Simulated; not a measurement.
Values for one crystal, relaxed and computed with an electronic-structure code at the PBEsol level (PAW); other levels are named.

| Item | Result |
|---|---|
| Volume per atom | 36.27 Å³ |
| Band gap | 0.40 eV (smallest direct gap 0.40 eV) |
| Conduction-band minimum | at L (3 equivalent valleys) |
| Valence-band maximum | at F |

**Question.** Which of these materials gives this?
A. CuI, zinc blende
B. KNdTe2, R-3m (Nd on 3a, Te on 6c, K on 3b)
C. BeSe, zinc blende
D. TiCdO3, R-3 (Ti on 6c, Cd on 6c, O on 18f)

**Answer.** B, KNdTe2, R-3m (Nd on 3a, Te on 6c, K on 3b)

The workflow started from an entry of the Crystallography Open Database (COD). Its standing as an ambient phase is unchecked. The PBEsol relaxation kept the symmetry of its start; whether a distortion lowers the energy is not shown. The final state is ferromagnetic, the only order run, not a proven ground state. The cell computed holds one magnetic atom, so no antiferromagnetic order was within reach. The 4f shell is in the valence, and the state reached may lie above the lowest one. No Hubbard U is applied. Point labels and valley counts follow the primitive rhombohedral cell and its R-3m symmetry. Scalar-relativistic: spin–orbit coupling is off unless named, which matters more the heavier the elements.

Potentials: the later of the program's two PAW sets.
